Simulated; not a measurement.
The relaxed structure here is a generated cell of HfO2: the first start was made by placing the elements on the sites of a structure type, and the end was not matched to a known phase here, so it may be hypothetical. Known forms of HfO2 include space group No. 14, 29, 137, 225.

One stationary structure of HfO2. Space group P6/mmm (No. 191). Computed with PBEsol (plane waves to 420 eV, PAW, scalar-relativistic).

```xyz
3
Lattice="3.7357 0.0000 0.0000 -1.8678 3.2352 0.0000 0.0000 0.0000 3.4784" Properties=species:S:1:pos:R:3 pbc="T T T"
O      0.0000     2.1568     1.7392
O      1.8678     1.0784     1.7392
Hf     0.0000     0.0000     1.7392
```

```yaml
volume_per_atom: 14.01 Å³
band_gap: no gap (metallic)
Density of states at the Fermi level: about 0.77 states/eV/atom (0.05 eV Fermi–Dirac broadening, 14×14×13 k-mesh)
shortest_distances: O–O 2.16 Å; Hf–O 2.16 Å; Hf–Hf 3.48 Å
k-mesh: 14×14×13
```

Band energies at high-symmetry points (eV from the Fermi level; labels of this space group; no spin-orbit coupling), from −5 eV up to 4.1 eV:

| point | energies |
|---|---|
| Γ | -2.76 -1.52 -0.17 0.17 0.17 |
| M | -4.58 -4.19 -2.90 -1.51 -1.15 -0.62 -0.48 4.05 |
| K | -2.22 -2.22 -2.18 -2.18 -0.36 0.86 |
| A | -4.44 -0.60 0.25 0.25 2.89 2.89 |
| L | -4.41 -4.31 -4.06 -2.07 -1.46 -0.55 2.21 |
| H | -3.47 -3.47 -2.08 -2.08 0.88 4.02 4.02 |

The run was done without spin polarisation, so it does not rule out a magnetic state. The d or f electrons are treated with no Hubbard U.

The run could not lose the symmetry of its start, so the end can be a saddle point.
